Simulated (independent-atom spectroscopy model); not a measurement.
## X-ray reflectivity of In₂O₃ / Si

Simulated: specular X-ray reflectivity by Parratt recursion with Névot-Croce roughness and Henke factors; no beam divergence or background; θ is the grazing angle of incidence, not 2θ. Photon energy 8047.8 eV; layers from the top.

```
layer  density (g/cm³)  thickness (nm)  roughness of its top (nm)
In₂O₃             6.68            44.7                       0.16
   Si             2.33       substrate                       0.93
```

(θ (°), log₁₀ R): (0.070, -0.01), (0.090, -0.02), (0.110, -0.02), (0.130, -0.03), (0.150, -0.03), (0.170, -0.04), (0.190, -0.05), (0.210, -0.05), (0.230, -0.06), (0.250, -0.07), (0.270, -0.08), (0.290, -0.10), (0.310, -0.13), (0.330, -0.18), (0.350, -0.32), (0.370, -0.58), (0.390, -0.79), (0.410, -1.06), (0.430, -1.00), (0.450, -1.35), (0.470, -1.48), (0.490, -1.32), (0.510, -1.54), (0.530, -1.93), (0.550, -1.71), (0.570, -1.65), (0.590, -1.95), (0.610, -2.25), (0.630, -1.99), (0.650, -1.93), (0.670, -2.19), (0.690, -2.52), (0.710, -2.30), (0.730, -2.17), (0.750, -2.33), (0.770, -2.69), (0.790, -2.63), (0.810, -2.42), (0.830, -2.46), (0.850, -2.75)

The reflectivity stays below one half from 0.35° on. Away from its ends the grid shows 6 minima deeper than 0.02 in log₁₀ R, and log₁₀ R is -2.7 at 0.85°.
